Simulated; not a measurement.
The relaxed structure here is a generated cell of BP: the first start was made by placing the elements on the sites of a structure type, and the end was not matched to a known phase here, so it may be hypothetical. Known forms of BP include space group No. 216.

The end point of a relaxation of BP. Space group Pm-3m (No. 221), CsCl type. Calculation: PBEsol (plane waves to 420 eV, PAW, scalar-relativistic).

```xyz
2
Lattice="2.6912 0.0000 0.0000 0.0000 2.6912 0.0000 0.0000 0.0000 2.6912" Properties=species:S:1:pos:R:3 pbc="T T T"
B      0.0000     0.0000     0.0000
P      1.3456     1.3456     1.3456
```

For BP, the volume per atom is 9.75 Å³, the density comes out as 3.56 g/cm³ and the band gap is no gap (metallic). The density of states at the Fermi level is about 0.27 states/eV/atom (0.05 eV Fermi–Dirac broadening, 17×17×17 k-mesh), the shortest distances is B–P 2.33 Å; B–B 2.69 Å; P–P 2.69 Å and the k-mesh comes out as 17×17×17.

No spin polarisation in the result.

The run could not lower the symmetry of its start; a shaken copy of this end point relaxes with PBEsol to P6₃mc (No. 186), 1.73 eV/atom lower.
